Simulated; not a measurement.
The relaxed structure here is a generated cell of TiSi2: the first start was made by placing the elements on the sites of a structure type, and the end was not matched to a known phase here, so it may be hypothetical. Known forms of TiSi2 include space group No. 63, 70.

The end point of a relaxation of TiSi$_{2}$. Level of theory: PBEsol (plane waves to 420 eV, PAW, scalar-relativistic).

```xyz
9
Lattice="5.1979 0.0000 0.0000 -2.5989 4.5015 0.0000 0.0000 0.0000 6.4246" Properties=species:S:1:pos:R:3 pbc="T T T"
Si     1.2995     2.2507     1.1861
Si     2.5989     0.0000     1.1861
Si    -1.2995     2.2507     1.1861
Si    -1.2995     2.2507     5.2385
Si     1.2995     2.2507     5.2385
Si     2.5989     0.0000     5.2385
Ti     0.0000     0.0000     0.0000
Ti     2.5989     1.5005     3.2123
Ti     0.0000     3.0010     3.2123
```

Task: Find the space group and the Wyckoff positions (tolerance 0.01 Å).

Result: Space group P6/mmm (No. 191); a = b = 5.198 Å, c = 6.425 Å, α = β = 90.00°, γ = 120.00°

| atom | site | symmetry | x | y | z |
|---|---|---|---|---|---|
| Si | 6i | 2mm | 0.5000 | 0.5000 | 0.1846 |
| Ti | 1a | 6/mmm | 0.0000 | 0.0000 | 0.0000 |
| Ti | 2d | -6m2 | 0.3333 | 0.6667 | 0.5000 |

Task: Give the shortest distances between elements (the closest pairs, up to four, under 3.6 Å).

Result: Si–Si 2.37 Å; Si–Ti 2.52 Å; Ti–Ti 3.00 Å.

```json
{
 "volume_per_atom": "16.70 Å³",
 "band_gap": "no gap (metallic)",
 "Density of states at the Fermi level": "about 0.50 states/eV/atom (0.05 eV Fermi–Dirac broadening, 10×10×7 k-mesh)"
}
```

No spin polarisation in the result.

The run could not lose the symmetry of its start; a randomly shaken copy of 9 atoms returns to this structure.
